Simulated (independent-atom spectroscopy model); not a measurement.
**X-ray reflectivity of Ir / Sc / InP**

Simulated: specular X-ray reflectivity by Parratt recursion with Névot-Croce roughness and Henke factors; no beam divergence or background; θ is the grazing angle of incidence, not 2θ. Photon energy 10000 eV; layers from the top.

```tsv
layer	density (g/cm³)	thickness (nm)	roughness of its top (nm)
Ir	19.58	44.5	0.55
Sc	2.68	52.8	0.13
InP	4.81	substrate	0.5
```

(θ (°), log₁₀ R): (0.060, -0.01), (0.070, -0.01), (0.080, -0.01), (0.090, -0.01), (0.100, -0.01), (0.110, -0.02), (0.120, -0.02), (0.130, -0.02), (0.140, -0.02), (0.150, -0.02), (0.160, -0.02), (0.170, -0.03), (0.180, -0.03), (0.190, -0.03), (0.200, -0.03), (0.210, -0.03), (0.220, -0.04), (0.230, -0.04), (0.240, -0.04), (0.250, -0.04), (0.260, -0.04), (0.270, -0.05), (0.280, -0.05), (0.290, -0.05), (0.300, -0.06), (0.310, -0.06), (0.320, -0.06), (0.330, -0.07), (0.340, -0.07), (0.350, -0.08), (0.360, -0.09), (0.370, -0.09), (0.380, -0.10), (0.390, -0.11), (0.400, -0.13), (0.410, -0.15), (0.420, -0.18), (0.430, -0.22), (0.440, -0.30), (0.450, -0.42), (0.460, -0.54), (0.470, -0.68), (0.480, -0.72), (0.490, -0.82), (0.500, -1.00), (0.510, -1.03), (0.520, -0.98), (0.530, -1.06), (0.540, -1.32), (0.550, -1.39), (0.560, -1.24), (0.570, -1.22), (0.580, -1.34), (0.590, -1.63), (0.600, -1.76), (0.610, -1.50), (0.620, -1.41), (0.630, -1.50), (0.640, -1.72), (0.650, -2.06)

The reflectivity stays below one half from 0.44° on. Away from its ends the grid shows 3 minima deeper than 0.02 in log₁₀ R, and log₁₀ R is -2.1 at 0.65°. Above the critical angle this step would barely resolve the fastest fringes.
